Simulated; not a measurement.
Input:

Input:
```yaml
crystal:
  lattice:
    - [3.5425918981, 0.0, 0.0]
    - [-1.771295949, 3.067974579, 0.0]
    - [0.0, 0.0, 6.6965098372]
  atoms:
    - { symbol: Ti, position: [0.0, 0.0, 0.0] }
    - { symbol: Se, position: [0.3333333333, 0.6666666667, 0.2309608578] }
    - { symbol: Se, position: [0.6666666667, 0.3333333333, 0.7690391422] }
kpoints:
  mp_grid: { grid: [13, 13, 6] }
basis: { xc_grid: 2 }
hamiltonian:
  xc: pbe
  pseudopotentials: { kind: paw }
scf:
  occupations: { method: gaussian, width: 0.05 }
relax:
  f_tol: 0.01
  max_steps: 60
  cell: { stress_tol: 0.008 }
output: { eigenvalues: true }
```

Output (shortened):

```
Pseudopotential: Ti, paw, valence charge 12
Pseudopotential: Se, paw, valence charge 16
Functional definition: PBE
Crystal: 3 atoms, lattice volume = 72.782 Å³
Basis set: ecut = 420 eV, 1397 PW (Γ), exchange–correlation on 48×48×90 points (8 copies of the dense FFT grid, shifted against one another)
Bands: 27, of which v1, the nominal top of the filled ones, is band 22 counted from 1 (21 counted from 0)
Symmetry: 12 space group operations
Space group: P-3m1 (ITA 164), of the structure as read, at distance tolerance 4.2e-5 Å
k-points: 112 of 1014
SCF iter   1: F=—  HF=-13441.202310 eV  |F-HF|=—  |Δ(HF+E_count)|=         —  Δρ=3.28e-3  dr2=1.59e-2  ethr=1.77e-3  ⟨swp⟩=5.9  Hψ=11761  notcnv=0
preconditioner: auto → LDOS
SCF iter   2: F=—  HF=-13441.203996 eV  |F-HF|=—  |Δ(HF+E_count)|=   1.69e-3  Δρ=4.00e-3  dr2=2.53e-2  ethr=3.61e-5  ⟨swp⟩=2.0  Hψ=4612  notcnv=0  defer=95
SCF iter   3: F=—  HF=-13441.201485 eV  |F-HF|=—  |Δ(HF+E_count)|=   2.51e-3  Δρ=3.82e-4  dr2=3.39e-4  ethr=3.61e-5  ⟨swp⟩=2.0  Hψ=3971  notcnv=0  defer=95
SCF iter   4: F=—  HF=-13441.201454 eV  |F-HF|=—  |Δ(HF+E_count)|=   3.15e-5  Δρ=1.30e-4  dr2=2.49e-5  ethr=7.72e-7  ⟨swp⟩=2.0  Hψ=3710  notcnv=0  defer=95
SCF iter   5: F=—  HF=-13441.201525 eV  |F-HF|=—  |Δ(HF+E_count)|=   7.07e-5  Δρ=1.83e-5  dr2=1.75e-7  ethr=5.67e-8  ⟨swp⟩=2.0  Hψ=3770  notcnv=0  defer=95
SCF iter   6: F=-13441.201525 eV  HF=-13441.201525 eV  |F-HF|=1.92e-9  |Δ(HF+E_count)|=   2.21e-7  Δρ=5.07e-6  dr2=1.03e-8  ethr=2.27e-10  ⟨swp⟩=7.4  Hψ=13147  notcnv=0
SCF 1 converged in 6 iterations: F = -13441.201525 eV  dr2 = 1.03e-8
relax step   1: F+E_penalty+E_count = -13441.20152476 eV  Δ(F+E_penalty+E_count) = +0.000e0 eV  max|allowed force component| = 1.928e-3 eV/Å  Δτ_max = 0.0000 Å  P = +0.005 GPa  Ω = 72.782 Å³  (6 SCF iters, dr2 threshold 1.00e-7 eV, accepted)
Crystal: 3 atoms, lattice volume = 72.774 Å³
iter 1 solved again at ethr=2.28e-8 eV; its pass at ethr=3.10e-3 eV (dr2=1.00e-5 eV) is discarded
SCF iter   1: F=—  HF=-13441.201452 eV  |F-HF|=—  |Δ(HF+E_count)|=         —  Δρ=7.50e-5  dr2=9.51e-6  ethr=2.28e-8  ⟨swp⟩=2.0  Hψ=12609  notcnv=0
preconditioner: auto → LDOS
SCF iter   2: F=—  HF=-13441.201531 eV  |F-HF|=—  |Δ(HF+E_count)|=   7.97e-5  Δρ=7.41e-5  dr2=1.19e-5  ethr=2.16e-8  ⟨swp⟩=2.0  Hψ=3697  notcnv=0
SCF iter   3: F=—  HF=-13441.201526 eV  |F-HF|=—  |Δ(HF+E_count)|=   4.87e-6  Δρ=9.37e-6  dr2=2.40e-7  ethr=2.16e-8  ⟨swp⟩=2.0  Hψ=3695  notcnv=0
SCF iter   4: F=—  HF=-13441.201527 eV  |F-HF|=—  |Δ(HF+E_count)|=   3.06e-7  Δρ=3.68e-6  dr2=1.14e-8  ethr=5.44e-10  ⟨swp⟩=2.5  Hψ=4548  notcnv=0
SCF iter   5: F=-13441.201527 eV  HF=-13441.201527 eV  |F-HF|=2.55e-11  |Δ(HF+E_count)|=   3.22e-9  Δρ=4.71e-7  dr2=1.26e-10  ethr=3.17e-12  ⟨swp⟩=5.0  Hψ=11226  notcnv=0
SCF 2 converged in 5 iterations: F = -13441.201527 eV  dr2 = 1.26e-10
relax step   2: F+E_penalty+E_count = -13441.20152676 eV  Δ(F+E_penalty+E_count) = -1.999e-6 eV  max|allowed force component| = 2.179e-3 eV/Å  Δτ_max = 0.0003 Å  P = -0.002 GPa  Ω = 72.774 Å³  energy of the carried Pulay correction = +4.517e-7 eV  (5 SCF …
Crystal: 3 atoms, lattice volume = 72.774 Å³
iter 1 solved again at ethr=1.17e-7 eV; its pass at ethr=3.10e-3 eV (dr2=5.15e-5 eV) is discarded
SCF iter   1: F=—  HF=-13441.201451 eV  |F-HF|=—  |Δ(HF+E_count)|=         —  Δρ=8.88e-7  dr2=9.00e-10  ethr=1.17e-7  ⟨swp⟩=3.4  Hψ=18660  notcnv=0
preconditioner: auto → LDOS
SCF iter   2: F=—  HF=-13441.201527 eV  |F-HF|=—  |Δ(HF+E_count)|=   7.57e-5  Δρ=1.19e-6  dr2=4.52e-9  ethr=2.05e-12  ⟨swp⟩=3.8  Hψ=7839  notcnv=0
SCF iter   3: F=—  HF=-13441.201527 eV  |F-HF|=—  |Δ(HF+E_count)|=  8.46e-10  Δρ=4.75e-7  dr2=2.34e-10  ethr=2.05e-12  ⟨swp⟩=2.4  Hψ=4395  notcnv=0
SCF iter   4: F=—  HF=-13441.201527 eV  |F-HF|=—  |Δ(HF+E_count)|=  5.46e-12  Δρ=2.40e-7  dr2=7.49e-11  ethr=5.32e-13 (applied; sched 1.00e-12)  ⟨swp⟩=2.0  Hψ=3573  notcnv=0
SCF iter   5: F=—  HF=-13441.201527 eV  |F-HF|=—  |Δ(HF+E_count)|=  3.64e-12  Δρ=4.90e-8  dr2=2.15e-12  ethr=1.70e-13 (applied; sched 1.00e-12)  ⟨swp⟩=2.0  Hψ=3694  notcnv=0
SCF iter   6: F=-13441.201527 eV  HF=-13441.201527 eV  |F-HF|=0.00e0  |Δ(HF+E_count)|=  3.64e-12  Δρ=1.24e-8  dr2=1.26e-13  ethr=1.00e-12  ⟨swp⟩=5.5  Hψ=11503  notcnv=0
SCF 3 converged in 6 iterations: F = -13441.201527 eV  dr2 = 1.26e-13
relax step   3: F+E_penalty+E_count = -13441.20152664 eV  Δ(F+E_penalty+E_count) = +1.181e-7 eV  max|allowed force component| = 2.173e-3 eV/Å  Δτ_max = 0.0000 Å  P = -0.002 GPa  Ω = 72.774 Å³  stress off target by 4.36e-3 GPa  SCF on the basis re-selected at …
basis re-selected at this cell: Δ(F+E_penalty+E_count) = +1.181e-7 eV, ΔP =  0.000 GPa vs the last step
the relaxation is at rest under the 12 symmetry operations that the run kept from its start: a minimum is not shown …
SCF converged after 6 iterations
Stability not checked: this state was not tested for a lower state beside it, because too few of the mixer's solves of this state at the end of the SCF gave a …
Free energy (F): -13441.201527 eV
Harris-Foulkes:  -13441.201527 eV  (|F-HF|=0.00e0)
Internal energy: -13441.199924 eV  (E = F + TS)
E sigma→0 (E₀):  -13441.200725 eV
Entropy (-TS):   -0.001603 eV (-0.534 meV/atom)
Fermi energy:    8.004554 eV
--- Per-component energies (eV) ---
  E_band       = -991.276342
  E_kinetic    = 508.380022
  E_local      = -6592.798023  (includes V_loc(G=0)·N_el)
  E_nonlocal   = -1185.208603
  E_hartree    = 3164.063135
  E_xc         = -306.504112
  E_vxc        = -319.065713  (∫ρ·V_xc dr)
  E_paw        = -4868.840977  (= ΣΔE_a)
  E_vpaw       = 269.290811  (= ΣTr[D̂ρ^β])
  E_aug_tail   = -0.001094  (compensation charges beyond the density's cutoff)
  E_ewald      = -4160.290272
  E_smearing   = -0.001603  (= −TS)
  E_closure    = 0.000000  (closes the sum)
  Σ components = -13441.201527   (vs F -13441.201527, Δ=0.00e0)
  [band-id]    e_kinetic+e_local+e_nonlocal+2·e_hartree+e_vxc+e_vpaw+e_augmentation_tail = -991.276330   (vs E_band -991.276342, Δ=1.21e-5)
--- Forces (eV/Å), atoms counted from 1 ---
  atom   1  Ti     0.00000000     0.00000000     0.00000000
  atom   2  Se     0.00000000     0.00000000    -0.00217282
  atom   3  Se     0.00000000     0.00000000     0.00217282
  max |Σ_I F_I| component: 4.34e-19 eV/Å
--- Stress (GPa, compression-positive) ---
       -0.000881       0.000000       0.000000
        0.000000      -0.000881       0.000000
        0.000000       0.000000      -0.004360
  P = ⅓ Tr σ = -0.0020 GPa (-0.020 kbar)
--- Band table (eV; the first three rows and the last of 112) ---
  k-point 0: bands = ["-49.6192", "-39.1900", "-39.1900", "-39.1897", "-39.1897", "-39.1712", "-39.1712", "-39.1709", "-39.1709", "-39.1614", "-39.1611", "-25.8440", "-25.8286", "-25.8286", "-5.6579", "-4.6043", "3.1801", "5.8251", "5.8251", "7.4499", …
  k-point 1: bands = ["-49.6192", "-39.1900", "-39.1900", "-39.1897", "-39.1897", "-39.1712", "-39.1712", "-39.1709", "-39.1709", "-39.1614", "-39.1611", "-25.8440", "-25.8286", "-25.8286", "-5.6336", "-4.6426", "3.3218", "5.8282", "5.8282", "7.0315", …
  k-point 2: bands = ["-49.6192", "-39.1900", "-39.1900", "-39.1897", "-39.1897", "-39.1712", "-39.1712", "-39.1709", "-39.1709", "-39.1614", "-39.1611", "-25.8440", "-25.8286", "-25.8286", "-5.5792", "-4.7244", "3.6692", "5.8343", "5.8343", "6.3112", …
  k-point 111: bands = ["-49.6116", "-39.1892", "-39.1888", "-39.1887", "-39.1884", "-39.1716", "-39.1715", "-39.1712", "-39.1710", "-39.1603", "-39.1603", "-25.8936", "-25.8806", "-25.8224", "-4.0799", "-4.0794", "3.8574", "4.0127", "4.4237", "5.2592", …
--- Relaxed structure (2 steps of the walk, 2 accepted, 1 SCFs on fresh bases) ---
  F+E_penalty+E_count = -13441.20152664 eV   max|allowed force component| = 2.173e-3 eV/Å   (the final SCF, on the basis selected at the relaxed cell)
  cell:  # Å, volume = 72.7743 Å³
    - [3.541920803168765, -2.8862016767061512e-11, 0.0]
    - [-1.7709604015593872, 3.0673933937511637, 0.0]
    - [0.0, 0.0, 6.698375225587116]
  atoms:
    - { symbol: Ti, position: [0.0, 0.0, 0.0] }
    - { symbol: Se, position: [0.3333333333333334, 0.6666666666666669, 0.2310064787799932] }
    - { symbol: Se, position: [0.6666666666666667, 0.33333333333333337, 0.7689935212200071] }
```

Cost: roughly 40 core-seconds on shared cores.

The PBE relaxation kept the symmetry of its start. No spin polarisation was allowed. A crystal of weakly bound layers computed without a dispersion correction: the cell and the soft elastic constants depend strongly on that. Spin–orbit coupling is left out wherever it is not named.

Potentials: the later of the program's two PAW sets.

The program is a plane-wave DFT code.
